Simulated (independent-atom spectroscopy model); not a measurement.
**Electron backscattering and penetration of Cd₂SeS**

Material: Cd₂SeS, density 4.975 g/cm³ (from a DFT-relaxed cell). Simulated by single-scattering Monte Carlo in a thick homogeneous target (6000 tracks per energy, so values carry statistical noise): Dirac partial-wave elastic cross sections of free atoms and continuous slowing down by the Joy-Luo formula, without straggling or secondary electrons. Tracks are followed down to 3 % of the beam energy or 100 eV, whichever is larger.

Beam tilt 0° from the normal.

```
beam (keV)  backscatter coefficient  mean exit energy / beam energy  depth holding 99 % of tracks (nm)  median deposition depth (nm)  radius holding 90 % of exits (nm)
         2                     0.34                            0.70                                 60                            17                                 28
         7                     0.36                            0.72                                360                           110                                190
        15                     0.36                            0.72                               1200                           350                                660
```

Run: 0.79 s of CPU time on 1 thread of Intel(R) Xeon(R) Processor @ 2.60GHz (shared host), peak memory 0.87 GiB.
